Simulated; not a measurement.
**Calculated with an electronic-structure code: PaAs$_{2}$, relaxation**

input.yaml:

```yaml
crystal:
  lattice:
    - [4.000618, 0.0, 0.0]
    - [0.0, 4.000618, 0.0]
    - [0.0, 0.0, 8.193807]
  atoms:
    - { symbol: As, position: [0.0, 0.5, 0.33] }
    - { symbol: As, position: [0.5, 0.0, 0.67] }
    - { symbol: As, position: [0.0, 0.0, 0.0] }
    - { symbol: As, position: [0.5, 0.5, 0.0] }
    - { symbol: Pa, position: [0.0, 0.5, 0.735] }
    - { symbol: Pa, position: [0.5, 0.0, 0.265] }
  symmetry: { tolerance: 0.0003 }
kpoints:
  mp_grid: { grid: [8, 8, 4], shift: [0, 0, 0] }
magnetization:
  spin_polarized: false
scf:
  occupations: { method: fermi_dirac }
  lower_state_search: "off"
hamiltonian:
  pseudopotentials: { kind: paw }
  xc: r2scan
basis:
  ecutwfc: 500
  fft_grid_basis: typed
relax:
  max_steps: 60
  cell: { p_target: 0.0 }
  f_tol: 0.03
output:
  forces: true
  stress: true
  eigenvalues: true
  bader: true
  populations: true
  elf: true
  write_potential: true
  volumetric_format: npy
  dos:
    e_range: [-12, 8]
    de: 0.05
    projected: { site_lists: { As: [As], Pa: [Pa] } }
  write_density: true
checkpoint:
  read: saved_state
```

Run with:

```bash
dft run input.yaml --threads 2 --pin off --max-ram 2560MiB --backend cpu --events-out ev --progress --plain --runs-dir out
```

Origin of the cell: a database entry, scaled a little.

The smearing width isn't typed, so it takes its default of 0.1 eV.

The saved state is a converged single point of the same cell.

Output (shortened):

```
Pa: projections on atomic orbitals take those of the free atom [Xe 4f14 5d10] 5f2 6s2 6p6 6d1 7s2, of charge +0.00 (hamiltonian.pseudopotentials.projection_atoms); the dataset's partial waves […]
band count auto-derived: 61, from the close of a first SCF at 52 (N_el = 86.0; filled up to band 43; 52 by the electrons, moments and atoms)
Pseudopotentials: kind: paw
Pseudopotential: As, paw, valence charge 15, recommended cutoff 500 eV (meta_gga), As.paw
Pseudopotential: Pa, paw, valence charge 13, recommended cutoff 500 eV (meta_gga), Pa.paw
Functional definition: r2SCAN
  exchange = r2scan_x(k0 = k0, k1 = k1, a1 = a1)
  correlation = r2scan_c
Crystal: 6 atoms, lattice volume = 131.141 Å³
Basis set: ecut = 500 eV, 3325 PW (Γ), exchange–correlation on 120×120×240 points (64 copies of the dense FFT grid, shifted against one another)
Bands: 52, of which v1, the nominal top of the filled ones, is band 43 counted from 1 (42 counted from 0)
[… 10 lines left out …]
Initial density: read from a saved state, or passed on in memory by an earlier SCF of this step, an earlier step, the calling program or the single point that the run made first
Functional: x = r2scan, c = r2scan; τ floored in thin density (d = 2e-4 eV/Å³)
SCF iter   1: F=-46779.398712 eV  HF=-46779.394180 eV  Δρ=1.64e-3  dr2=1.61e-3  dr2_τ=5.45e-3
SCF iter   2: F=-46779.399872 eV  HF=-46779.399361 eV  Δρ=8.81e-4  dr2=5.00e-4  dr2_τ=4.27e-5
SCF iter   3: F=-46779.400014 eV  HF=-46779.399961 eV  Δρ=4.12e-4  dr2=2.15e-4  dr2_τ=8.58e-6
SCF iter   4: F=-46779.400116 eV  HF=-46779.400126 eV  Δρ=9.79e-5  dr2=2.70e-5  dr2_τ=3.06e-7
SCF iter   5: F=-46779.400125 eV  HF=-46779.400132 eV  Δρ=4.69e-5  dr2=7.28e-6  dr2_τ=8.49e-8
SCF iter   6: F=-46779.400131 eV  HF=-46779.400131 eV  Δρ=1.72e-5  dr2=7.13e-7  dr2_τ=6.52e-9
SCF iter   7: F=-46779.400132 eV  HF=-46779.400132 eV  Δρ=5.16e-6  dr2=7.44e-8  dr2_τ=8.77e-10
SCF iter   1: F=-46779.400132 eV  HF=-46779.400132 eV  Δρ=5.08e-6  dr2=7.35e-8  dr2_τ=8.83e-10
SCF iter   2: F=-46779.400132 eV  HF=-46779.400132 eV  Δρ=3.55e-6  dr2=4.32e-8  dr2_τ=3.35e-10
relax step   1: F+E_penalty+E_count = -46779.400132 eV  Δ(F+E_penalty+E_count) = +0.000e0 eV  max|allowed force component| = 1.367e0 eV/Å  Δτ_max = 0.0000 Å  P = +2.460 GPa  Ω = 131.141 Å³  ( […]
relax step   2: F+E_penalty+E_count = -46779.865751 eV  Δ(F+E_penalty+E_count) = -4.656e-1 eV  max|allowed force component| = 4.320e-1 eV/Å  Δτ_max = 0.1949 Å  P = -1.553 GPa  Ω = 133.099 Å³ […]
relax step   3: F+E_penalty+E_count = -46779.854837 eV  Δ(F+E_penalty+E_count) = +1.091e-2 eV  max|allowed force component| = 5.817e-1 eV/Å  Δτ_max = 0.1323 Å  P = +1.814 GPa  Ω = 129.431 Å³ […]
relax step   4: F+E_penalty+E_count = -46779.900150 eV  Δ(F+E_penalty+E_count) = -3.440e-2 eV  max|allowed force component| = 1.206e-1 eV/Å  Δτ_max = 0.0661 Å  P = -0.072 GPa  Ω = 131.503 Å³ […]
relax step   5: F+E_penalty+E_count = -46779.904225 eV  Δ(F+E_penalty+E_count) = -4.075e-3 eV  max|allowed force component| = 3.063e-2 eV/Å  Δτ_max = 0.0155 Å  P = -0.100 GPa  Ω = 131.393 Å³ […]
relax step   6: F+E_penalty+E_count = -46779.904538 eV  Δ(F+E_penalty+E_count) = -3.135e-4 eV  max|allowed force component| = 3.778e-3 eV/Å  Δτ_max = 0.0031 Å  P = -0.012 GPa  Ω = 131.280 Å³ […]
relax step   7: F+E_penalty+E_count = -46779.904553 eV  Δ(F+E_penalty+E_count) = -1.500e-5 eV  max|allowed force component| = 3.662e-3 eV/Å  Δτ_max = 0.0000 Å  P = -0.013 GPa  Ω = 131.280 Å³  stress off target by 3.13e-2 GPa […]
SCF 8 converged in 6 iterations: F = -46779.904553 eV  dr2 = 3.54e-11
basis re-selected at this cell: Δ(F+E_penalty+E_count) = -1.500e-5 eV, ΔP = -0.000 GPa vs the last step (what re-selecting the basis moved, of the pressure what is left beyond the Pulay corre […]
SCF converged after 6 iterations
Free energy (F): -46779.904553 eV
Harris-Foulkes:  -46779.904553 eV  (|F-HF|=3.13e-10)
Internal energy: -46779.762839 eV  (E = F + TS)
E sigma→0 (E₀):  -46779.833696 eV
Entropy (-TS):   -0.141715 eV (-23.619 meV/atom)
Fermi energy:    14.781983 eV
--- Per-component energies (eV) ---
  E_band       = -734.236483
  E_kinetic    = 912.199128
  E_local      = -7108.872759  (includes V_loc(G=0)·N_el)
  E_nonlocal   = -2307.561144
  E_hartree    = 3889.943902
  E_xc         = -740.610019
  E_vxc        = -730.323093  (∫ρ·V_xc dr)
  E_paw        = -32358.901940  (= ΣΔE_a)
  E_vpaw       = 683.192798  (= ΣTr[D̂ρ^β])
  E_aug_tail   = -0.000020  (compensation charges beyond the density's cutoff)
  E_vtau       = 37.240843  (kinetic-family band-sum trace: ∫τ·v_τ [+ j·A + Jᵃ·Aᵃ] dr)
  E_ewald      = -9060.524247
  E_core_change = -5.435741  (= ΣΔE_core)
  E_smearing   = -0.141715  (= −TS)
  Σ components = -46779.904553   (vs F -46779.904553, Δ=0.00e0)
--- Forces (eV/Å), atoms counted from 1 ---
  atom   1  As     0.000000     0.000000    -0.002311
  atom   2  As     0.000000     0.000000     0.002311
  atom   3  As     0.000000     0.000000    -0.000000
  atom   4  As     0.000000     0.000000     0.000000
  atom   5  Pa     0.000000     0.000000     0.003662
  atom   6  Pa     0.000000     0.000000    -0.003662
  max |Σ_I F_I| component: 0.00e0 eV/Å
--- Stress (GPa, compression-positive) ---
       -0.003149       0.000000       0.000000
        0.000000      -0.003149       0.000000
        0.000000       0.000000      -0.031322
  P = ⅓ Tr σ = -0.0125 GPa (-0.125 kbar)
--- Relaxed structure (6 steps of the walk, 5 accepted, 1 SCFs on fresh bases) ---
  F+E_penalty+E_count = -46779.904553 eV   max|allowed force component| = 3.662e-3 eV/Å   (the final SCF, on the basis selected at the relaxed cell)
  cell:  # Å, volume = 131.2799 Å³
    - [4.008462, 0.0, 0.0]
    - [0.0, 4.008462, 0.0]
    - [0.0, 0.0, 8.170387]
  atoms:
    - { symbol: As, position: [0.0, 0.5, 0.361632] }
    - { symbol: As, position: [0.5, 0.0, 0.638368] }
    - { symbol: As, position: [0.0, 0.0, 2.822e-19] }
    - { symbol: As, position: [0.5, 0.5, 2.822e-19] }
    - { symbol: Pa, position: [0.0, 0.5, 0.721747] }
    - { symbol: Pa, position: [0.5, 0.0, 0.278253] }
--- Löwdin populations: 6 sites ---
  site symbol       q [e]
     0     As     14.9641
     1     As     14.9641
     2     As     14.8589
     3     As     14.8589
     4     Pa     13.1023
     5     Pa     13.1023
  spilling = 0.001739 (of n_electrons = 86.000000)
--- Bader charges: 6 sites ---
  site symbol  charge [e]  shift [e]
     0     As     -1.2147     0.0000
     1     As     -1.2148     0.0000
     2     As     -0.6157     0.0000
     3     As     -0.6157     0.0000
     4     Pa      1.8304     0.0000
     5     Pa      1.8304     0.0000
  estimated error of the sums over rays = 6.6e-4 e
```

Before:

Space group P4/nmm (No. 129); the run's cell has a = 4.001 Å, b = 4.001 Å, c = 8.194 Å, α = 90.00°, β = 90.00°, γ = 90.00°. Shortest distances: As–As 2.83 Å, As–Pa 2.88 Å.

The relaxed structure.

Space group P4/nmm (No. 129); the run's cell has a = 4.008 Å, b = 4.008 Å, c = 8.170 Å, α = 90.00°, β = 90.00°, γ = 90.00°. Shortest distances: As–As 2.83 Å, As–Pa 2.92 Å.

```
Free energy lowered by                                                                 : 84.1 meV/atom
Volume change                                                                          : 0.11 %
Final pressure                                                                         : -0.01 GPa
Relaxation steps listed                                                                : 7
Formation energy (elements under the same functional, gases as molecules, uncorrected) : -1.059 eV/atom
Gap on the mesh                                                                        : none (metal)
```

Caveats: no spin-orbit coupling, though heavy elements are present; the relaxation held the start's symmetry, so the end may be a saddle point.

It ran for 4.5 min on 2 threads of Arm Neoverse V1 (shared host), peak memory 0.93 GiB, from a saved density.
